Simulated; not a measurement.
Input file for the unnamed code:

Unnamed-code input:
```yaml
crystal:
  lattice:
    - [3.1847446952, -2.0376870813, 0.0]
    - [3.1847446952, 2.0376870813, 0.0]
    - [0.0, 0.0, 8.1932109852]
  atoms:
    - { symbol: Cl, position: [0.6219510565, 0.3780489435, 0.3932193331] }
    - { symbol: Cl, position: [0.8780489435, 0.1219510565, 0.8932193331] }
    - { symbol: Cl, position: [0.1219510565, 0.8780489435, 0.1067806669] }
    - { symbol: Cl, position: [0.3780489435, 0.6219510565, 0.6067806669] }
kpoints:
  mp_grid: { grid: [8, 8, 4] }
hamiltonian:
  xc: r2scan
  dispersion: d4
  pseudopotentials: { paw: { folder: ./paw }, kind: paw }
scf:
  occupations: { method: gaussian, width: 0.01 }
relax:
  f_tol: 0.01
  max_steps: 60
  cell: { stress_tol: 0.008 }
output: { eigenvalues: true }
```

Output (shortened):

```
Relaxation: its limit of steps is 60 (relax.max_steps)
Pseudopotentials: kind: paw
Pseudopotential: Cl, paw, valence charge 7
Functional definition: r2SCAN
Crystal: 4 atoms, lattice volume = 106.340 Å³
Basis set: ecut = 500 eV, 2717 PW (Γ), exchange–correlation on 120×120×240 points (64 copies of the dense FFT grid, shifted against one another)
Bands: 18, of which v1, the nominal top of the filled ones, is band 14 counted from 1 (13 counted from 0)
Symmetry: 8 space group operations
Space group: Cmce (ITA 64), of the structure as read, at distance tolerance 4.7e-5 Å
k-points: 63 of 256
PAW frozen core: Cl, regenerated for the run's functional
Initial density: superposition of atomic densities (chi_scale 0.1, normalization cell)
Initial wavefunctions: pseudopotential atomic-orbital guess
Eigensolver: davidson
Functional: x = r2scan, c = r2scan; τ floored in thin density (d = 2e-4 eV/Å³)
SCF iter   1: F=—  HF=-4335.115087 eV  |F-HF|=—  |Δ(HF+E_count)|=         —  Δρ=4.96e-2  dr2=1.40e0  dr2_τ=6.31e-2  ethr=3.10e-3  ⟨swp⟩=8.4  Hψ=7733  notcnv=0
all-band conjugate gradients solve this SCF's bands
preconditioner: auto → Resta (q_TF=auto, 2.184 Å⁻¹)
SCF iter   2: F=—  HF=-4334.850985 eV  |F-HF|=—  |Δ(HF+E_count)|=   2.64e-1  Δρ=2.62e-2  dr2=3.96e-1  dr2_τ=3.03e-3  ethr=3.10e-3  ⟨swp⟩=2.0  Hψ=1890  notcnv=0
SCF iter   3: F=—  HF=-4334.778141 eV  |F-HF|=—  |Δ(HF+E_count)|=   7.28e-2  Δρ=1.94e-3  dr2=2.50e-3  dr2_τ=4.00e-4  ethr=1.42e-3  ⟨swp⟩=2.6  Hψ=2276  notcnv=0
SCF iter   4: F=—  HF=-4334.779664 eV  |F-HF|=—  |Δ(HF+E_count)|=   1.52e-3  Δρ=5.72e-4  dr2=2.93e-4  dr2_τ=1.01e-5  ethr=8.92e-6  ⟨swp⟩=3.1  Hψ=2924  notcnv=0
SCF iter   5: F=—  HF=-4334.779965 eV  |F-HF|=—  |Δ(HF+E_count)|=   3.01e-4  Δρ=8.16e-5  dr2=6.64e-6  dr2_τ=3.84e-7  ethr=1.05e-6  ⟨swp⟩=2.2  Hψ=2148  notcnv=0
SCF iter   6: F=—  HF=-4334.779970 eV  |F-HF|=—  |Δ(HF+E_count)|=   4.71e-6  Δρ=1.94e-5  dr2=3.77e-7  dr2_τ=5.90e-8  ethr=2.37e-8  ⟨swp⟩=2.3  Hψ=1958  notcnv=0
SCF iter   7: F=-4334.779970 eV  HF=-4334.779970 eV  |F-HF|=8.17e-9  |Δ(HF+E_count)|=   1.63e-7  Δρ=3.52e-6  dr2=1.30e-8  dr2_τ=1.30e-9  ethr=3.57e-10  ⟨swp⟩=7.0  Hψ=6057  notcnv=0
SCF 1 converged in 7 iterations: F = -4334.779970 eV  dr2 = 1.30e-8
relax step   1: F+E_penalty+E_count = -4334.77997030 eV  Δ(F+E_penalty+E_count) = +0.000e0 eV  max|allowed force component| = 4.812e-4 eV/Å  Δτ_max = 0.0000 Å  P = +0.002 GPa  Ω = 106.340 Å³  (7 SCF iters, dr2 threshold 1.00e-7 eV, accepted)
Crystal: 4 atoms, lattice volume = 106.340 Å³
Initial density: handed on by an earlier stage of this run
Initial wavefunctions: pseudopotential atomic-orbital guess (no wavefunctions were taken with the density)
iter 1 solved again at ethr=4.89e-6 eV; its pass at ethr=3.10e-3 eV (dr2=1.37e-3 eV) is discarded
SCF iter   1: F=—  HF=-4334.779969 eV  |F-HF|=—  |Δ(HF+E_count)|=         —  Δρ=5.73e-6  dr2=3.90e-8  dr2_τ=6.92e-9  ethr=4.89e-6  ⟨swp⟩=3.3  Hψ=11500  notcnv=0
preconditioner: auto → Resta (q_TF=auto, 2.184 Å⁻¹)
SCF iter   2: F=—  HF=-4334.779970 eV  |F-HF|=—  |Δ(HF+E_count)|=   1.19e-6  Δρ=5.30e-6  dr2=3.93e-8  dr2_τ=6.93e-9  ethr=1.39e-10  ⟨swp⟩=4.1  Hψ=3409  notcnv=0
SCF iter   3: F=—  HF=-4334.779970 eV  |F-HF|=—  |Δ(HF+E_count)|=   5.99e-9  Δρ=3.67e-6  dr2=1.93e-8  dr2_τ=1.15e-9  ethr=1.39e-10  ⟨swp⟩=1.0  Hψ=1134  notcnv=0
SCF iter   4: F=—  HF=-4334.779970 eV  |F-HF|=—  |Δ(HF+E_count)|=   4.26e-9  Δρ=3.17e-6  dr2=1.52e-8  dr2_τ=9.73e-10  ethr=6.90e-11  ⟨swp⟩=3.3  Hψ=2502  notcnv=0
SCF iter   5: F=—  HF=-4334.779970 eV  |F-HF|=—  |Δ(HF+E_count)|=   2.97e-9  Δρ=2.21e-6  dr2=7.20e-9  dr2_τ=1.22e-10  ethr=5.43e-11  ⟨swp⟩=1.0  Hψ=1134  notcnv=0
SCF iter   6: F=—  HF=-4334.779970 eV  |F-HF|=—  |Δ(HF+E_count)|=   1.38e-9  Δρ=1.24e-6  dr2=2.19e-9  dr2_τ=8.97e-11  ethr=2.57e-11  ⟨swp⟩=1.6  Hψ=1475  notcnv=0
SCF iter   7: F=—  HF=-4334.779970 eV  |F-HF|=—  |Δ(HF+E_count)|=  3.72e-10  Δρ=6.68e-7  dr2=6.72e-10  dr2_τ=3.52e-11  ethr=7.81e-12  ⟨swp⟩=2.1  Hψ=1735  notcnv=0
SCF iter   8: F=—  HF=-4334.779970 eV  |F-HF|=—  |Δ(HF+E_count)|=  1.26e-10  Δρ=4.26e-7  dr2=2.86e-10  dr2_τ=1.77e-11  ethr=2.40e-12  ⟨swp⟩=1.4  Hψ=1378  notcnv=0
SCF iter  10: F=-4334.779970 eV  HF=-4334.779970 eV  |F-HF|=9.09e-13  |Δ(HF+E_count)|=  1.82e-11  Δρ=6.27e-9  dr2=2.12e-14  dr2_τ=8.27e-15  ethr=1.00e-12  ⟨swp⟩=5.6  Hψ=6547  notcnv=0
SCF 2 converged in 10 iterations: F = -4334.779970 eV  dr2 = 2.12e-14
relax step   2: F+E_penalty+E_count = -4334.77997030 eV  Δ(F+E_penalty+E_count) = -3.601e-9 eV  max|allowed force component| = 5.053e-4 eV/Å  Δτ_max = 0.0000 Å  P = +0.002 GPa  Ω = 106.340 Å³  stress off target by 6.41e-3 GPa  SCF on the basis re-selected at this cell (its energy is not comparable with the rows above)  (10 SCF iters)
basis re-selected at this cell: Δ(F+E_penalty+E_count) = -3.601e-9 eV, ΔP = +0.000 GPa vs the last step
the relaxation is at rest under the 8 symmetry operations that the run kept from its start: a minimum is not shown …
SCF converged after 10 iterations
Free energy (F): -4334.779970 eV
Harris-Foulkes:  -4334.779970 eV  (|F-HF|=9.09e-13)
Internal energy: -4334.779970 eV  (E = F + TS)
E sigma→0 (E₀):  -4334.779970 eV
Fermi energy:    2.191322 eV
--- Per-component energies (eV) ---
  E_band       = -147.443927
  E_kinetic    = 604.964914
  E_local      = -1023.943891  (includes V_loc(G=0)·N_el)
  E_nonlocal   = 124.677711
  E_hartree    = 316.959470
  E_xc         = -410.265080
  E_vxc        = -505.367051  (∫ρ·V_xc dr)
  E_paw        = -2667.677753  (= ΣΔE_a)
  E_vpaw       = -8.325210  (= ΣTr[D̂ρ^β])
  E_aug_tail   = 0.000074  (compensation charges beyond the density's cutoff)
  E_vtau       = 26.630587  (kinetic-family band-sum trace: ∫τ·v_τ [+ j·A + Jᵃ·Aᵃ] dr)
  E_ewald      = -1278.655663
  E_disp       = -0.294126  (pairwise vdW)
  E_core_change = -0.545627  (= ΣΔE_core)
  E_smearing   =  0.000000  (= −TS)
  E_closure    = 0.000000  (closes the sum)
  Σ components = -4334.779970   (vs F -4334.779970, Δ=0.00e0)
  [band-id]    e_kinetic+e_local+e_nonlocal+2·e_hartree+e_vxc+e_vpaw+e_augmentation_tail+e_vtau = -147.443926   (vs E_band -147.443927, Δ=9.08e-7)
--- Forces (eV/Å), atoms counted from 1 ---
  atom   1  Cl     0.00000000    -0.00027431     0.00050526
  atom   2  Cl     0.00000000     0.00027431     0.00050526
  atom   3  Cl     0.00000000    -0.00027431    -0.00050526
  atom   4  Cl     0.00000000     0.00027431    -0.00050526
  max |Σ_I F_I| component: 6.94e-18 eV/Å
--- Stress (GPa, compression-positive) ---
        0.006411       0.000000       0.000000
        0.000000      -0.000075       0.000000
        0.000000       0.000000      -0.001240
  P = ⅓ Tr σ = 0.0017 GPa (0.017 kbar)
  The stress holds the Pulay correction. Without it, at fixed plane waves, as pw.x and ABINIT print it: P = -0.0061 GPa
  The stress includes an estimate of the error left by incomplete SCF convergence (largest component  0.0000 GPa …
--- Band table (eV; the first three rows and the last of 63) ---
  k-point 0: bands = ["-16.7231", "-16.4003", "-12.6436", "-11.7168", "-5.0330", "-3.6177", "-1.8543", "-1.7480", "-1.5524", "-1.4381", "-0.0386", "0.4912", "0.7619", "0.8833", "3.4994", "4.4480", "8.4462", "8.5613"]
  k-point 1: bands = ["-16.6812", "-16.4539", "-12.5115", "-11.8589", "-4.8443", "-3.8668", "-1.7805", "-1.6545", "-1.5364", "-1.4557", "-0.0458", "0.3609", "0.7806", "0.8664", "3.6140", "4.2756", "8.5972", "8.7076"]
  k-point 2: bands = ["-16.5733", "-16.5733", "-12.1902", "-12.1902", "-4.3797", "-4.3797", "-1.6425", "-1.6425", "-1.4969", "-1.4969", "0.0917", "0.0917", "0.8244", "0.8244", "3.9174", "3.9174", "8.8044", "8.8044"]
  k-point 62: bands = ["-16.3448", "-16.3448", "-12.0356", "-12.0356", "-4.3182", "-4.3182", "-3.1667", "-3.1667", "-1.9695", "-1.9695", "-0.0281", "-0.0281", "0.0556", "0.0556", "3.8411", "3.8411", "10.2742", "10.2742"]
  band table: 18 of 18 bands, residual norms ≤ 1.0e-3 eV
--- Relaxed structure (1 steps of the walk, 1 accepted, 1 SCFs on fresh bases) ---
  F+E_penalty+E_count = -4334.77997030 eV   max|allowed force component| = 5.053e-4 eV/Å   (the final SCF, on the basis selected at the relaxed cell)
to start a new deck from the relaxed geometry:
  cell:  # Å, volume = 106.3399 Å³
    - [3.1847446952, -2.0376870813, 0.0]
    - [3.1847446952, 2.0376870813, 0.0]
    - [0.0, 0.0, 8.1932109852]
  atoms:
    - { symbol: Cl, position: [0.6219510565000002, 0.37804894350000007, 0.3932193331000001] }
    - { symbol: Cl, position: [0.8780489435000001, 0.12195105649999993, 0.8932193331000002] }
    - { symbol: Cl, position: [0.12195105649999993, 0.8780489435000001, 0.10678066690000003] }
    - { symbol: Cl, position: [0.37804894350000007, 0.6219510565000002, 0.6067806669000001] }
```

Cost: roughly 29 core-seconds on shared cores.

The cell was relaxed with r²SCAN+D4 under the symmetry of its start. The substance is a gas or liquid at ambient conditions; this is its low-temperature solid.

Potentials: the earlier of the program's two PAW sets. The files were generated under PBE; for other functionals the program regenerates the frozen cores, and for LDA and PBEsol the local potential too.

The unnamed code is a plane-wave DFT program.
